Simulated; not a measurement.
input.yaml

```yaml
crystal:
  lattice:
    - [4.0107695075, 0.0, 0.0]
    - [-2.0053847537, 3.4734282822, 0.0]
    - [0.0, 0.0, 7.0134848011]
  atoms:
    - { symbol: Si, position: [0.66666667, 0.33333333, 0.8747130927] }
    - { symbol: Si, position: [0.33333333, 0.66666667, 0.381530507] }
    - { symbol: Ge, position: [0.66666667, 0.33333333, 0.4995095389] }
    - { symbol: Ge, position: [0.33333333, 0.66666667, -0.0057551386] }
basis:
  ecutwfc: 420
kpoints:
  mp_grid: { grid: [12, 12, 6] }
hamiltonian:
  xc: pbe
scf:
  occupations: { method: gaussian, width: 0.05 }
output:
  forces: true
  stress: true
  eigenvalues: true
```

Command:
```bash
dft run input.yaml --threads 1 --pin off --max-ram 1331MiB --backend cpu --events-out ev --progress --plain --runs-dir out
```

Level of theory: DFT PBE, scalar-relativistic, plane waves, PAW.

From the run's log, abridged (final results; tables in files aren't shown):

```
SCF 1 converged in 8 iterations: F = -9861.089883 eV  dr2 = 1.42e-8
SCF converged after 8 iterations
Free energy (F): -9861.089883 eV
Harris-Foulkes:  -9861.089883 eV  (|F-HF|=3.56e-9)
Internal energy: -9861.089808 eV  (E = F + TS)
E sigma→0 (E₀):  -9861.089846 eV
Entropy (-TS):   -0.000076 eV (-0.019 meV/atom)
Fermi energy:    6.056895 eV
--- Per-component energies (eV) ---
  E_band       = -351.224493
  E_kinetic    = 296.351659
  E_local      = -5500.443682  (includes V_loc(G=0)·N_el)
  E_nonlocal   = 887.259684
  E_hartree    = 2407.122324
  E_xc         = -258.096941
  E_vxc        = -218.143497  (∫ρ·V_xc dr)
  E_paw        = -5064.770618  (= ΣΔE_a)
  E_vpaw       = -630.493334  (= ΣTr[D̂ρ^β])
  E_aug_tail   = 0.000571  (compensation charges beyond the density's cutoff)
  E_ewald      = -2628.512804
  E_smearing   = -0.000076  (= −TS)
--- Forces (eV/Å), atoms counted from 1 ---
  atom   1  Si     0.00000000     0.00000000    -0.37777712
  atom   2  Si     0.00000000     0.00000000    -0.68941100
  atom   3  Ge     0.00000000     0.00000000     0.44592539
  atom   4  Ge     0.00000000     0.00000000     0.62127340
--- Stress (GPa, compression-positive) ---
       -2.976530       0.000000       0.000000
        0.000000      -2.976530       0.000000
        0.000000       0.000000     -10.584903
  P = ⅓ Tr σ = -5.5127 GPa (-55.127 kbar)
--- Band table (eV; the first three rows and the last of 100) ---
  k-point 0: bands = ["-18.3617", "-18.3561", "-18.3561", "-18.3434", "-18.3387", "-18.3387", "-18.3370", "-18.3370", "-18.3189", "-18.3189", "-5.5710", "-4.1337", "-0.3532", "4.9437", "4.9437", "5.9761", "5.9761", "6.0348", "6.0705", "6.5999", "8.2283", "8.5445"]
  k-point 1: bands = ["-18.3617", "-18.3561", "-18.3561", "-18.3434", "-18.3387", "-18.3387", "-18.3369", "-18.3369", "-18.3189", "-18.3189", "-5.5061", "-4.2879", "-0.0525", "4.5482", "4.9953", "4.9953", "5.8795", "5.8795", "6.6609", "7.4328", "8.2652", "8.6523"]
  k-point 2: bands = ["-18.3617", "-18.3560", "-18.3560", "-18.3434", "-18.3388", "-18.3388", "-18.3369", "-18.3369", "-18.3189", "-18.3189", "-5.3167", "-4.6333", "0.7301", "3.1227", "5.1435", "5.1435", "5.6485", "5.6485", "6.8586", "7.5171", "8.9280", "8.9280"]
  k-point 99: bands = ["-18.3582", "-18.3573", "-18.3549", "-18.3394", "-18.3389", "-18.3371", "-18.3365", "-18.3359", "-18.3172", "-18.3160", "-2.7267", "-2.5772", "-1.3494", "-1.2651", "2.1325", "2.2273", "4.2274", "4.3813", "7.0312", "7.2905", "9.7693", "9.8772"]
```

Self-consistency was reached.

Timing: the PBE single point behind this (4 atoms in its input) took 36 s (wall time) on one thread (processor not recorded). The program was a development build.
